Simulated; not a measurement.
C:
```yaml
crystal:
  lattice:
    - [6.84931, 0.00000, 0.00000]
    - [-3.42466, 5.93168, 0.00000]
    - [0.00000, 0.00000, 26.00000]
  atoms:
    - { symbol: C, position: [0.20679, 0.00000, 0.50000] }
    - { symbol: C, position: [0.20679, 0.20679, 0.50000] }
    - { symbol: C, position: [0.00000, 0.20679, 0.50000] }
    - { symbol: C, position: [0.79321, 0.00000, 0.50000] }
    - { symbol: C, position: [0.79321, 0.79321, 0.50000] }
    - { symbol: C, position: [0.00000, 0.79321, 0.50000] }
    - { symbol: C, position: [0.41150, 0.00000, 0.50000] }
    - { symbol: C, position: [0.41150, 0.41150, 0.50000] }
    - { symbol: C, position: [0.00000, 0.41150, 0.50000] }
    - { symbol: C, position: [0.58850, 0.00000, 0.50000] }
    - { symbol: C, position: [0.58850, 0.58850, 0.50000] }
    - { symbol: C, position: [0.00000, 0.58850, 0.50000] }
```
The layer is periodic in x and y and isolated along z.

Relaxed with r²SCAN+D4.

### Question
All from DFT-r²SCAN+D4 with PAW potentials, unless another level is named. Give the hole effective mass, in the valley at the M point (0, 1/2, 0).

### Answer
0.087 along x, 0.20 along y (mₑ).

### Question
Give the HSE06 ionisation potential.

### Answer
5.61 eV.

### Question
Give the electron effective mass, in the valley at the M point (0, 1/2, 0).

### Answer
0.084 along x, 0.19 along y (mₑ).

### Question
Predict the band gap.

### Answer
0.57 eV (direct).

### Question
Give the ionisation potential (Kohn–Sham).

### Answer
5.35 eV.

### Question
And the HSE06 gap on the r²SCAN+D4 cell?

### Answer
0.98 eV.

Space group P6/mmm (γ-graphyne-type). The layer was typed in or built on a layer type; whether it exists free-standing was not checked. It is flat by the symmetry kept. The cell was relaxed with r²SCAN+D4 under the symmetry of its start; its stability against distortions is not shown here.

Potentials: the later of the program's two PAW sets.
